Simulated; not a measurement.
**FrGdS₂ (space group R-3m, from a cell of CsGdS2)**

Method: PBEsol, scalar-relativistic; collinear spin; PAW, 600 eV, 6×6×6 k-mesh, Gaussian smearing of 0.05 eV. The datasets are the program's generated set soft_2.

Space group R-3m:H (No. 166). a = 4.096 Å, b = 4.096 Å, c = 24.214 Å, α = 90.00°, β = 90.00°, γ = 120.00°
| atom | site | symmetry | x | y | z |
| --- | --- | --- | --- | --- | --- |
| Fr | 3a | -3m | 0.0000 | 0.0000 | 0.0000 |
| Gd | 3b | -3m | 0.6667 | 0.3333 | 0.8333 |
| S | 6c | 3m | 0.3333 | 0.6667 | 0.8933 |

This is a trial structure made by placing the elements on a prototype's sites, so it needn't be the stable form.

Magnetic state: ferromagnetic, site spin moments Gd 6.89 μB.

Task: Which orbitals make up the states within about 0.6 eV of each band edge?

Result: Valence edge: S 3p 89 %. Conduction edge: Gd 4f 95 %. Shares are among the projected shells; the gap is 1.71 eV.

Density of states (tetrahedra, averaged over 0.4 eV; states/eV per cell of 4 atoms; energy in eV from the Fermi level; projections on Löwdin-orthogonalised atomic orbitals, summed over sites):

| E | total | S 3p | Gd 4f up | Gd 4f down | Gd 5d up | Gd 5d down |
| --- | --- | --- | --- | --- | --- | --- |
| -4.45 | 0.0 | 0.0 | 0.0 | 0.0 | 0.0 | 0.0 |
| -4.05 | 17.6 | 0.4 | 17.0 | 0.0 | 0.1 | 0.0 |
| -3.65 | 1.9 | 1.2 | 0.1 | 0.0 | 0.2 | 0.1 |
| -3.25 | 3.4 | 2.4 | 0.1 | 0.0 | 0.3 | 0.2 |
| -2.85 | 4.6 | 3.5 | 0.0 | 0.0 | 0.4 | 0.3 |
| -2.45 | 7.0 | 5.3 | 0.1 | 0.0 | 0.7 | 0.7 |
| -2.05 | 4.3 | 3.4 | 0.0 | 0.1 | 0.2 | 0.3 |
| -1.65 | 5.8 | 5.0 | 0.1 | 0.2 | 0.1 | 0.1 |
| -1.25 | 2.6 | 2.2 | 0.0 | 0.1 | 0.1 | 0.0 |
| -0.85 | 0.2 | 0.2 | 0.0 | 0.0 | 0.0 | 0.0 |
| -0.45 | 0.0 | 0.0 | 0.0 | 0.0 | 0.0 | 0.0 |
| -0.05 | 0.0 | 0.0 | 0.0 | 0.0 | 0.0 | 0.0 |
| 0.35 | 0.0 | 0.0 | 0.0 | 0.0 | 0.0 | 0.0 |
| 0.75 | 0.0 | 0.0 | 0.0 | 0.0 | 0.0 | 0.0 |
| 1.15 | 17.6 | 0.2 | 0.0 | 16.6 | 0.1 | 0.2 |
| 1.55 | 1.0 | 0.1 | 0.0 | 0.2 | 0.4 | 0.1 |
| 1.95 | 1.9 | 0.2 | 0.0 | 0.1 | 0.7 | 0.3 |
| 2.35 | 1.9 | 0.1 | 0.0 | 0.1 | 0.6 | 0.5 |
| 2.75 | 2.4 | 0.2 | 0.0 | 0.0 | 0.7 | 0.5 |
| 3.15 | 3.1 | 0.3 | 0.0 | 0.0 | 0.9 | 0.6 |
| 3.55 | 3.3 | 0.3 | 0.0 | 0.0 | 1.1 | 0.6 |
| 3.95 | 4.1 | 0.2 | 0.0 | 0.0 | 1.4 | 0.8 |
| 4.35 | 3.4 | 0.2 | 0.0 | 0.0 | 0.4 | 1.1 |
| 4.75 | 4.5 | 0.4 | 0.0 | 0.0 | 0.9 | 0.8 |
| 5.15 | 5.1 | 0.4 | 0.0 | 0.0 | 0.7 | 0.9 |

Formal charges Fr⁺, Gd³⁺, S²⁻ leave Gd³⁺ with an open 4f⁷ shell. A part-filled shell gives a gap only if something splits it: here on each such atom exchange fills one spin channel and leaves the other empty, so the half-filled shell acts almost as a closed one, and the gap is 1.71 eV.

Without a U the empty f levels lie too low, so this edge is partly the functional's doing; with a U it could pass to the Gd d band and the gap widen.

Hund's first rule gives Gd³⁺ with 7 f electrons 7 unpaired spins, a spin moment of 7 μB; the run has 6.89 μB on Gd (atomic spheres) and 7.13 f electrons on orthogonalised orbitals. The moment is close to the ion's, so in this run the shell is localised and nearly fully polarised.

Semilocal functionals without a U place occupied f levels too high and empty ones too low, so gaps that touch them come out too small. Scalar-relativistic only: spin–orbit splittings of the heavy atoms' levels are missing. The run wasn't fully tested for a lower electronic state. Site moments are of spin, integrated over atomic spheres. No antiparallel order was tried.

Run time: the run behind this (4 atoms in its input, 2 SCF iterations) took 11 s (wall time) on 4 threads of AMD EPYC 9R45 (Zen 5). Launch command: `dft run input.yaml --threads 4 --pin off --max-ram 4096MiB --backend cpu --events-out ev --progress --plain --runs-dir out`. The host was shared with other jobs. The program was a development build.
